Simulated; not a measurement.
SiNi and its competing phases

Level of theory: DFT PBE, scalar-relativistic, plane waves, PAW. Settings: cutoff 420 eV, Γ-centred meshes spaced at most about 0.3 Å⁻¹, and about 0.25 Å⁻¹ or finer for metals (2π included), Gaussian smearing. No spin polarisation.

Formation energies are uncorrected and refer to the elements' standard structures at the same level.

Temperature and zero-point effects are left out. A magnetic state wasn't ruled out in cells without spin, among them P4/mmm.

The competitors are the elements and 6 reference phases of this chemical system (from databases or known types: Si2Ni, Si2Ni3, Si3Ni, SiNi, SiNi2, SiNi3), relaxed at the same level; some compounds that the Crystallography Open Database lists (Si12Ni31) aren't among them, so the margin is a lower bound.

The candidate was reached from: random cell.

```
Si Ni
1.0
     2.63766    0.00000    0.00000
     0.00000    2.63766    0.00000
     0.00000    0.00000    3.27280
Si Ni
1 1
Direct
  0.50000 0.50000 0.50000
  0.00000 0.00000 0.00000
```

Q: Where does it stand against these competitors?

A: Not the lowest form: another structure of the same formula lies lower. Its formation energy is -0.281 eV/atom. The lowest competing phase at this composition is this:

```tsv
phase	space group	source	share of atoms	ΔE_f (eV/atom)
SiNi	Pnma (No. 62)	COD	1.0000	-0.505
```

The candidate lies 0.22 eV/atom above this phase. Its margin to the true hull is at least that. The candidate matches no cell in the subsets of the Crystallography Open Database and the Materials Project at hand. The margin is far too high for a likely synthesis. It has the CuAu (L1_0) type.
